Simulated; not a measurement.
Consider the following.

LaSF:
```cif
data_F2La2S2
_chemical_formula_sum 'La2 S2 F2'
_space_group_name_H-M_alt 'P 1'
_space_group_IT_number 1
_cell_length_a 4.05476
_cell_length_b 4.05476
_cell_length_c 6.97069
_cell_angle_alpha 90.000
_cell_angle_beta 90.000
_cell_angle_gamma 90.000
loop_
_space_group_symop_operation_xyz
  'x, y, z'
loop_
_atom_site_label
_atom_site_type_symbol
_atom_site_fract_x
_atom_site_fract_y
_atom_site_fract_z
_atom_site_occupancy
La1 La 0.00000 0.50000 0.77004 1
La2 La 0.50000 0.00000 0.22996 1
S1 S 0.50000 0.00000 0.65166 1
S2 S 0.00000 0.50000 0.34834 1
F1 F 0.50000 0.50000 0.00000 1
F2 F 0.00000 0.00000 0.00000 1
```

This is the r²SCAN-relaxed structure.

Q: All from plane-wave PAW r²SCAN, unless another level is named. Give the electron effective mass.

A: 0.38, 0.38, 1.1 mₑ (principal values).

Q: Give the hole effective mass.

A: 0.48, 5.5, 5.5 mₑ (principal values).

Q: Predict the band gap.

A: 1.87 eV (direct).

Q: And the HSE06 gap on the r²SCAN cell?

A: 2.41 eV.

Q: Next, the weight of the valence-edge state by species (Voronoi cells)?

A: S 82 %, F 12 %, La 6 %.

Space group P4/nmm. The first step of the workflow began from a Materials Project structure, measured or hypothetical; the Crystallography Open Database files this formula in space group No. 129, but the cells were not matched. Whether it is the stable phase at ambient conditions was not checked. Symmetry was held in the r²SCAN relaxation; its stability against distortions is not shown here. Spin–orbit coupling is left out wherever it is not named.

Potentials: the later of the program's two PAW sets.
